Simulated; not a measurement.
TiO₂ in space group Pbca (No. 61; Ti on 8c, O on 8c, O on 8c), DFT-PBE with PAW potentials, all energies at zero smearing, with the estimated change up to a 700 eV cutoff added, with one set of potentials and settings (totals compare only within such a set). Cell of 24 atoms (8 Ti, 16 O): -29109.784 eV.

```csv
element,reference phase,E (eV/atom)
Ti,"P6/mmm, 3 atoms in the cell",-2499.6763
O,"C2/m, 4 atoms in the cell, spin-polarised",-565.0042
```

Formation energy per atom, worked out: (-29109.784 − 8×(-2499.6763) − 16×(-565.0042))/24 = -3.013 eV/atom (-291 kJ per mol of atoms), at 0 K, without zero-point energy or fitted corrections.

The cell was relaxed with PBE under the symmetry of its start. The run is not spin-polarised. The references are the lowest solids computed at this level, not always the standard phases (solids in place of the gases).

Potentials: the earlier of the program's two PAW sets.
